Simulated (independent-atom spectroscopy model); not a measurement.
**Angle-resolved photoemission from 19 nm TiO₂ on Si**

Simulated: angle-resolved photoelectron peak ratio of a uniform film on a substrate, with effective attenuation lengths from TPP-2M inelastic mean free paths (nominal band gaps) corrected for elastic scattering by the single-scattering albedo, Dirac-Hartree-Slater cross sections, magic-angle geometry in the dipole approximation. Angles are from the surface normal. Film TiO₂ (4.07 g/cm³) on Si (2.33 g/cm³), photon energy 5414.7 eV, peaks Ti 1s (film) and Si 1s (substrate).

Attenuation lengths: 0.938 nm for the film peak in the film, 5.53 nm for the substrate peak in the film and 6.42 nm in the substrate.

The ratio is R = R∞·[1 − exp(−d/(L_f cos θ))]/exp(−d/(L_s cos θ)), with L_f and L_s the first two lengths and R∞ = 0.4238 the ratio of the bulk signals, which holds the third.

```csv
emission angle (°),film/substrate ratio
0,13.2
10,13.9
20,16.4
30,22.4
40,37.6
45,54.6
50,88.9
55,169
```
